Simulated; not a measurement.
Relaxed candidate structures of Te:

**A**
```
Te
1.0
    0.00000     2.34665     6.01168
    2.11719     0.00000     6.01168
    2.11719     2.34665     0.00000
Te
2
Direct
  0.12334   0.12334   0.87666
  0.87666   0.87666   0.12334
```

**B**
```cif
data_Te4
_chemical_formula_sum 'Te4'
_space_group_name_H-M_alt 'P 1'
_space_group_IT_number 1
_cell_length_a 5.09093
_cell_length_b 5.09093
_cell_length_c 6.28928
_cell_angle_alpha 90.000
_cell_angle_beta 90.000
_cell_angle_gamma 121.639
loop_
_space_group_symop_operation_xyz
  'x, y, z'
loop_
_atom_site_label
_atom_site_type_symbol
_atom_site_fract_x
_atom_site_fract_y
_atom_site_fract_z
_atom_site_occupancy
Te1 Te 0.35383 0.64618 0.57995 1
Te2 Te 0.64618 0.35383 0.42005 1
Te3 Te 0.85382 0.14617 0.92005 1
Te4 Te 0.14617 0.85382 0.07995 1
```

**C**
```
CELL_PARAMETERS angstrom
      3.34378     0.00000     0.00000
     -1.67189     2.89580     0.00000
      0.00000     0.00000     3.04522
ATOMIC_POSITIONS crystal
  Te 0.00000 0.00000 0.00000
```

**D**
```cif
data_Te3
_chemical_formula_sum 'Te3'
_space_group_name_H-M_alt 'P 1'
_space_group_IT_number 1
_cell_length_a 5.14208
_cell_length_b 5.14208
_cell_length_c 5.14208
_cell_angle_alpha 109.471
_cell_angle_beta 109.471
_cell_angle_gamma 109.471
loop_
_space_group_symop_operation_xyz
  'x, y, z'
loop_
_atom_site_label
_atom_site_type_symbol
_atom_site_fract_x
_atom_site_fract_y
_atom_site_fract_z
_atom_site_occupancy
Te1 Te 0.50000 0.00000 0.50000 1
Te2 Te 0.00000 0.50000 0.50000 1
Te3 Te 0.50000 0.50000 0.00000 1
```

**E**
```
Te
1.0
    3.80027    -1.54448     0.00000
    3.80027     1.54448     0.00000
   -1.75133     0.00000     5.43046
Te
2
Direct
  0.92933   0.92933   0.24286
  0.07067   0.07067   0.75714
```

Q: Rank these by energy per atom (lowest first), as PBEsol (plane waves to 420 eV, PAW, scalar-relativistic) gives it.

A: A (reference), E (+0.03 eV/atom), C (+0.09 eV/atom), D (+0.12 eV/atom), B (+0.18 eV/atom)

The lowest structure calculated, P3₁21, hP3, AFLOW prototype A_hP3_152_a (A8, as in Se), is not among these; it lies 0.09 eV/atom below the lowest of them. Probably no minimum, since a slightly shaken restart fell lower: Cmce, oS8, AFLOW prototype A_oC8_64_f (A11, as in Ga) (by 0.25 eV/atom, to C2/m); P6/mmm, hP1, AFLOW prototype A_hP1_191_a (A_f, as in Sn) (by 0.16 eV/atom, to Pm-3m); Im-3m, cI6 (by 0.03 eV/atom, to Cmce).  2 generated cells of layers, chains or molecules, poorly bound without dispersion, are left out. Each run could gain symmetry but not lose that of its start, so entries can be saddle points. P3₁21 is the structure of ordinary trigonal tellurium. The ranked structures A to E are generated cells (placed on structure types, drawn at random, or shaken and relaxed again) that were not matched to a known phase here. Energies are at zero temperature and pressure, without zero-point motion. Each cell has its own k-point mesh; energy differences are given only to the digits this allows. No spin polarisation in the result.
